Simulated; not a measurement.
BN in space group P6_222 (No. 180; B on 3d, N on 3c) under volume change, the unnamed program at the PBE+D3(BJ) level (PAW), shape and atoms relaxed at each volume.

| V (Å³/atom) | E − E(relaxed) (meV/atom) | P (GPa) | gap on the k-mesh (eV) |
|---|---|---|---|
| 5.130 | ? | ? | ? |
| 5.299 | ? | ? | ? |
| 5.468 | 6.4 | 12.40 | 3.75 |
| 5.637 | 0.0 | 0.00 | 3.72 |
| 5.806 | 5.8 | -10.73 | 3.68 |
| 5.975 | 22.1 | -20.03 | 3.64 |
| 6.144 | 47.6 | -28.08 | 3.60 |

**Question.** Fill in the missing entries.

**Answer.** 
- 5.130, E − E(relaxed) (meV/atom): 63.6
- 5.130, P (GPa): 43.27
- 5.130, gap on the k-mesh (eV): 3.83
- 5.299, E − E(relaxed) (meV/atom): 26.9
- 5.299, P (GPa): 26.71
- 5.299, gap on the k-mesh (eV): 3.79

**Question.** What does a third-order Birch–Murnaghan fit give for V₀, B₀ and B′?

**Answer.** V₀ = 5.64 Å³/atom, B₀ = 384 GPa, B′ = 3.8.

**Question.** How does the gap respond to pressure near equilibrium?

**Answer.** dE_g/d ln V ≈ -1.2 eV, so dE_g/dP = −(dE_g/d ln V)/B₀ ≈ 3.3 meV/GPa (for the gap sampled on this mesh).

A made-up cell: these elements were put on the sites of a structure type; neither database checked (COD, Materials Project) lists it. It is none of the well-known forms of BN: layered hexagonal (space group No. 194), zincblende (No. 216) or the metastable wurtzite form (No. 186). Symmetry was held in the PBE+D3(BJ) relaxation; phonons on a q-mesh show no instability.

Potentials: the later of the program's two PAW sets.
